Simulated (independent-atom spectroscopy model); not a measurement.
Calculated for a thin film: kinematic factor at the mean atomic weight, Rutherford cross section in the laboratory frame with L'Ecuyer screening, area = atoms × cross section. Energy loss, isotope splitting and nuclear resonances are left out, resolution is ideal, and atoms about as light as the ion give no peak. Conditions: 1.5 MeV ⁴He ions, scattering angle 120°.

Question: Which composition gives this spectrum?

| energy (keV) | relative intensity |
| --- | --- |
| 695 | 0.52 |
| 789 | 3.4 |
| 1029 | 2.2 |
| 1385 | 100.0 |

In this model the signal per atom, relative to the largest, is 0.0157 for the peak at 695, 0.0203 for the peak at 789, 0.0664 for the peak at 1029, 1.00 for the peak at 1385.

A. Sm₂SOF₆
B. Sm₃S₂OF₄
C. Sm₃SOF₅
D. Sm₂S₃OF₄

Answer: C. Assignments: 695 O, 789 F, 1029 S, 1385 Sm. Intensity over signal per atom gives O 0.52/0.0157 ≈ 33, F 3.4/0.0203 ≈ 170, S 2.2/0.0664 ≈ 33, Sm 100.0/1.00 ≈ 100, in the ratio 1 : 5 : 1 : 3.
